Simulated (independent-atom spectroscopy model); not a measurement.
Simulated: angle-resolved photoelectron peak ratio of a uniform film on a substrate, with effective attenuation lengths from TPP-2M inelastic mean free paths (nominal band gaps) corrected for elastic scattering by the single-scattering albedo, Dirac-Hartree-Slater cross sections, magic-angle geometry in the dipole approximation. Angles are from the surface normal. Film B₄C (2.46 g/cm³) on Al₂O₃ (3.95 g/cm³), photon energy 1486.7 eV, peaks B 1s (film) and O 1s (substrate).

Attenuation lengths: 2.93 nm for the film peak in the film, 2.27 nm for the substrate peak in the film and 2.06 nm in the substrate.

**Question.** The model is R = R∞·[1 − exp(−d/(L_f cos θ))]/exp(−d/(L_s cos θ)), with L_f and L_s the lengths of the film and substrate peaks in the film, and R∞ = 0.3615 the ratio of the two bulk signals. How thick is the film?

```csv
emission angle (°),film/substrate ratio
0,0.504
10,0.517
20,0.559
30,0.643
40,0.802
45,0.933
50,1.13
55,1.43
```

**Answer.** d = 2.2 nm. At normal emission 1 − exp(−d/L_f) = 0.528 and exp(−d/L_s) = 0.379, which gives R ≈ 0.504.
